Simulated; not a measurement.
Quarter-wave mirrors, gratings and waveguides shrink as index contrast grows, but a high index comes with a small gap.

The reference row is α-quartz SiO2. Wavelength 2000 nm (photon energy 0.62 eV). Each row is paired with the reference in a quarter-wave stack; only crystals with a gap above the photon energy were drawn.

Levels of theory: ε∞: LDA, linear response, mean over directions (which differ by under 30 %); gap: HSE06, on its own or a semilocal cell. Cells of the HSE06 gaps: its own cell for α-quartz SiO2, 4H-AlN, 2H-SiC; the r²SCAN cell for monoclinic ZrO2, Zn2SeS (R3m, hR4).

Started from generated or typed cells, with no claim that the phase is known: 4H-AlN. Runs started from generated or typed cells of the structure named: monoclinic ZrO2; 2H-SiC. No claim is made that these are known or stable phases: Zn2SeS (R3m, hR4). Spin–orbit coupling is left out unless named; in separate runs it moves the gap by Zn2SeS (R3m, hR4) −0.11 eV (PBEsol); it moves the gap of monoclinic ZrO2 by under 0.05 eV.

```
crystal                     ε∞  E_g (eV)
------------------------  ----  --------
α-quartz SiO2, reference  2.54      7.69
4H-AlN                    4.52      5.31
monoclinic ZrO2           5.30      5.21
2H-SiC                    7.01      3.17
Zn2SeS (R3m, hR4)         6.83      2.62
```

Definitions used: n = √ε∞; layer = λ/4n; stop band = (4/π) arcsin(|n − n_ref|/(n + n_ref)), arcsin in radians; Moss product n⁴E_g.

Task: From the table, find n, quarter wave, stop-band width and Moss product for 4H-AlN.

Result: 
- n = √4.52 = 2.126
- quarter wave: 2000/(4 × 2.126) = 235 nm
- stop-band width: 127.3 × arcsin(|2.126 − 1.594|/(2.126 + 1.594)) = 18.3 % of the centre frequency
- Moss product: 2.126⁴ × 5.31 = 110 eV

Task: Put the candidates in order of stop-band width, highest first.

Result: The same steps for every row:

```
crystal                       n  quarter wave (nm)  stop band (% of the centre frequency)  n⁴E_g (eV)
------------------------  -----  -----------------  -------------------------------------  ----------
α-quartz SiO2, reference  1.594                314                                    0.0          50
4H-AlN                    2.126                235                                   18.3         110
monoclinic ZrO2           2.302                217                                   23.3         150
2H-SiC                    2.648                189                                   32.0         160
Zn2SeS (R3m, hR4)         2.613                191                                   31.1         120
```

Ranking by stop-band width, highest first: 2H-SiC (32.0 ± 3.7) ≈ Zn2SeS (R3m, hR4) (31.1 ± 3.7), monoclinic ZrO2 (23.3 ± 3.8) ≈ 4H-AlN (18.3 ± 3.8). The ± follows from allowances picked for this note (ε∞ 12 %, 0.25 % of the centre frequency on the figure itself), carried to first order and added in quadrature, each row's own inputs moving alone; ≈ joins neighbours closer than their two ± added in quadrature. At the edge of that rule, so that a last digit could turn the call: 4H-AlN and monoclinic ZrO2.

By the computed gaps, two-photon absorption (gap under 1.24 eV) is open in no row. The Moss product runs from 50 to 160 eV, so it is a rough rule; rows at the high end give the most index for their gap.

ε∞ is the long-wavelength electronic value; dispersion raises indices towards the gap. HSE06 gaps come from coarse meshes and special points. Where several phases of a formula are at hand, those over 0.1 eV/atom above the lowest were not drawn (by r²SCAN where it compared them, else by the largest value; a layered or molecular lowest phase counts only with a dispersion term); other phases could lie lower still. Crystals of Pb, Bi, Tl or Hg, those whose gap spin–orbit coupling moves by over 0.3 eV, and those of Te, I or Sb with no such test at hand were not drawn. The rows are a sample and no shortlist: familiar crystals first, some related and some not, whatever their agreement with measurement; tables with many equal figures were not kept. Limits of the draw: gap 0.2 eV or more above the photon energy; for ε, a gap over 0.5 eV at its level, values under 300, no layered crystals; no unfamiliar magnets, and cubic perovskites only if shown or known to be stable. As a rule kept out of such tables: 4f compounds, open-shell compounds run without a Hubbard term, cells found unstable in the tests at hand, cells close to a higher symmetry, and runs set to a pressure or over 12 % in volume from the crystal's fullest run.
